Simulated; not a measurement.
Nb (nearly bcc (W type), R-3m) under volume change, PBEsol in a plane-wave PAW code, shape and atoms relaxed at each volume.

```tsv
V (Å³/atom)	E − E(relaxed) (meV/atom)	P (GPa)
15.941	91.9	19.98
16.467	___	___
16.992	9.4	5.84
17.518	0.0	0.00
18.043	8.3	-5.01
18.569	32.2	-9.42
19.094	___	___
```

**Question.** What belongs in the gaps?

**Answer.** 
- 19.094, E − E(relaxed) (meV/atom): 69.5
- 19.094, P (GPa): -13.28
- 16.467, E − E(relaxed) (meV/atom): 39.1
- 16.467, P (GPa): 12.42

**Question.** What does a third-order Birch–Murnaghan fit give for V₀, B₀ and B′?

**Answer.** V₀ = 17.52 Å³/atom, B₀ = 180 GPa, B′ = 3.5.

The cell lies within 0.15 Å of space group Im-3m (bcc (W type)). The shape changes along the series: from 16.467 to 17.518 Å³/atom the relaxed cell is compressed along the threefold axis relative to bcc, while at the other volumes it is practically bcc. Real niobium is bcc. Every volume was started from a cell already compressed along this axis, so the distortion that remains at some volumes is no evidence of a phase transition. Symmetry was held in the PBEsol relaxation. The run is not spin-polarised. Scalar-relativistic: spin–orbit coupling is off unless named, which matters more the heavier the elements.

Potentials: the earlier of the program's two PAW sets. The files were generated under PBE; for other functionals the program regenerates the frozen cores, and for LDA and PBEsol the local potential too.
